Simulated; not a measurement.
Formation energies at 0 K from plane-wave PAW r²SCAN, against the elements in the same set-up, with no fitted corrections:

```tsv
phase	ΔH_f (eV/atom)
W2N, anti-CdI2 type	0.047
W3N4, Pm-3m (N on 1b, N on 3d, W on 3c)	-0.119
WN, P-6m2 (W on 1a, N on 1f)	-0.151
```

Task: Is WN, P-6m2 (W on 1a, N on 1f) stable against these phases and the elements?

Result: The lowest competing mixture is 0.88 W3N4 + 0.12 W (fractions of atoms) at -0.104 eV/atom, so it lies 47 meV/atom below it and is stable within this set. The full set behind this holds at least three quarters of the ordered compounds of these elements in the selection from the Crystallography Open Database that was checked; others could change the result.

Constructed cells (a structure type filled with these elements, in neither database checked): W2N, anti-CdI2 type. Built on a structure type that need not be the filed one of that space group: WN, P-6m2 (W on 1a, N on 1f). Standing as an ambient phase not checked: WN, P-6m2 (W on 1a, N on 1f); W3N4, Pm-3m (N on 1b, N on 3d, W on 3c). All cells were relaxed under the symmetry of their starts (and spin orders); stability against distortions was not tested throughout. Rows with no word on spin ran without spin polarisation. Scalar-relativistic: spin–orbit coupling is off unless named, which matters more the heavier the elements.

Potentials: the later of the program's two PAW sets.

Formation energies count from the lowest solids of the elements computed at the same level, not from gases.
